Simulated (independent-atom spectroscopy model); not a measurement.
Line intensities are computed for a thin foil, without absorption or detector efficiency. Only a fixed set of main lines is modelled (Kα, Kβ; from Sc Lℓ, Lη, Lα, Lβ1-4,6,15, Lγ1-3; from Gd Mα and Mβ, which are rough), and Siegbahn partners within 80 eV are merged at their weighted mean. Lines under 0.5 % are left out. Conditions: 200 keV beam, spectrum up to 10 keV.

Problem. Every element of the compound shows at least one peak. Which elements are present, and in what ratio?

```
energy (keV)  relative intensity
       0.884                 5.6
       0.907                 2.0
       1.012               100.0
       1.035                38.9
       1.107                 5.2
       4.838                11.3
       5.263                 5.0
       5.276                0.76
       5.363                 1.2
       5.613                 1.8
       6.054                0.83
       8.631                93.6
       9.572                12.8
```

In this model the signal per atom, relative to the largest, is 1.00 for the peak at 1.012, 0.961 for the peak at 4.838.

Solution. Ce₂Zn₁₇. Assignments: 0.884 Zn Lℓ, 0.907 Zn Lη, 1.012 Zn Lα1,2, 1.035 Zn Lβ1, 1.107 Zn Lβ3,4, 4.838 Ce Lα1,2, 5.263 Ce Lβ1, 5.276 Ce Lβ4, 5.363 Ce Lβ3, 5.613 Ce Lβ2,15, 6.054 Ce Lγ1, 8.631 Zn Kα1,2, 9.572 Zn Kβ1,3. Intensity over signal per atom gives Zn 100.0/1.00 ≈ 100, Ce 11.3/0.961 ≈ 12, in the ratio 17 : 2.
